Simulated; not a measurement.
A starting guess for CaF₂:

```
CELL_PARAMETERS angstrom
      0.00000     2.73155     2.73155
      2.73155     0.00000     2.73155
      2.73155     2.73155     0.00000
ATOMIC_POSITIONS crystal
  Ca 0.00000 0.00000 0.00000
  F  0.25000 0.25000 0.25000
  F  0.75000 0.75000 0.75000
```

Problem. What pressure does the unnamed program at the PBEsol level (PAW) find here?

Solution. -1.9 GPa.

Problem. Cell and atoms are relaxed under the start's symmetry. What changes?

Solution. The volume shrinks by 2.3 % and the energy changes by -2 meV/atom; space group Fm-3m. Structure at the end of this relaxation, on an 8×8×8 k-mesh:
```
CELL_PARAMETERS angstrom
      0.00000     2.71038     2.71038
      2.71038     0.00000     2.71038
      2.71038     2.71038     0.00000
ATOMIC_POSITIONS crystal
  Ca 0.00000 0.00000 0.00000
  F  0.25000 0.25000 0.25000
  F  0.75000 0.75000 0.75000
```

Symmetry was held in the PBEsol relaxation.

Potentials: the later of the program's two PAW sets.
